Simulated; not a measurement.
**Data sheet: TaGeO (DFT)**

TaGeO:
```
CELL_PARAMETERS angstrom
      3.43406     0.00000     0.00000
      0.00000     3.43406     0.00000
      0.00000     0.00000     6.94469
ATOMIC_POSITIONS crystal
  Ta 0.00000 0.50000 0.69808
  Ta 0.50000 0.00000 0.30192
  Ge 0.00000 0.00000 0.00000
  Ge 0.50000 0.50000 0.00000
  O  0.50000 0.00000 0.60045
  O  0.00000 0.50000 0.39955
```

Space group P4/nmm (No. 129); conventional cell a = 3.434 Å, b = 3.434 Å, c = 6.945 Å, α = 90.00°, β = 90.00°, γ = 90.00°.

Method: DFT-PBE with PAW potentials. The cell and atoms are relaxed at this level. Other levels are named where they apply.

**Cell and energy**

| Item | Result |
|---|---|
| Volume per atom | 13.65 Å³ |
| Density | 10.93 g/cm³ |
| Formation energy from the elements (no fitted shifts) | -0.66 eV/atom |

**Electronic structure**

| Quantity | Value |
|---|---|
| Electronic character | metallic (no gap) |
| Density of states at the Fermi level | 0.73 states/eV per atom (mean over ±0.08 eV) |

**Mechanics**

| Item | Result |
|---|---|
| Bulk modulus (Birch–Murnaghan fit) | 1490 kbar |
| Pressure derivative B′ | 5.4 |

The start of the workflow was typed in or built on a structure type; neither database checked (COD, Materials Project) lists it. Whether it is the stable phase at ambient conditions was not checked. The PBE relaxation kept the symmetry of its start; whether a distortion lowers the energy is not shown. No spin polarisation was allowed. The volume moved by -16 % from the start of the relaxation. The references are the lowest solids computed at this level, not always the standard phases (solids in place of the gases). Scalar-relativistic: spin–orbit coupling is off unless named, which matters more the heavier the elements.

Potentials: the earlier of the program's two PAW sets.
